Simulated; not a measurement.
## How far is this TiHg3Sb2 from the hull?

Method: DFT PBE, scalar-relativistic, plane waves, PAW. Settings: cutoff 420 eV, Γ-centred meshes spaced at most about 0.3 Å⁻¹, and about 0.25 Å⁻¹ or finer for metals (2π included), Gaussian smearing. No spin polarisation.

Energies over the elements count from the elements' standard structures at the same level, with no fitted energy shifts. The references include crystalline Hg.

These are static total energies at zero pressure. Weakly bound directions are ill-defined at this level, which has no dispersion term (TiHg3Sb2 P4mm). Spin–orbit coupling, which can matter for Hg and Sb, is left out.

The competitors are the elements and 10 reference phases of this chemical system (from databases or known types, among them Hg3Sb, HgSb, Ti2Sb, Ti3Hg, Ti3Sb, Ti5Sb3, TiHg, TiHg3), relaxed at the same level; other known phases may be missing.

The candidate was reached from: Zr2As3S type (P4mm).

```cif
data_structure
_symmetry_space_group_name_H-M 'P4mm'
_symmetry_Int_Tables_number 99
_cell_length_a 4.0276
_cell_length_b 4.0276
_cell_length_c 10.1008
_cell_angle_alpha 90.000
_cell_angle_beta 90.000
_cell_angle_gamma 90.000
_cell_volume 163.85
loop_
_atom_site_label
_atom_site_type_symbol
_atom_site_symmetry_multiplicity
_atom_site_Wyckoff_symbol
_atom_site_fract_x
_atom_site_fract_y
_atom_site_fract_z
_atom_site_occupancy
Ti1 Ti 1 a 0.00000 0.00000 0.60252 1
Hg1 Hg 2 c 0.50000 0.00000 0.99446 1
Hg2 Hg 1 b 0.50000 0.50000 0.39745 1
Sb1 Sb 1 b 0.50000 0.50000 0.68442 1
Sb2 Sb 1 a 0.00000 0.00000 0.32669 1
```

Problem. Is it stable, and against what?

Solution. Not stable. Its formation energy is 0.060 eV/atom. The lowest competing mixture at this composition is this:

```
phase       space group   source  share of atoms  ΔE_f (eV/atom)
   Hg                 -  element          0.5000         -0.0188
TiSb2  I4/mcm (No. 140)      COD          0.5000          -0.393
```

The lowest database cell of Hg (-0.0188) lies slightly below the reference, hence the non-zero entry.

The mixture lies at -0.206 eV/atom, and the candidate lies 0.27 eV/atom above it. The candidate matches no cell in the subsets of the Crystallography Open Database and the Materials Project at hand. The margin is far too high for a likely synthesis.
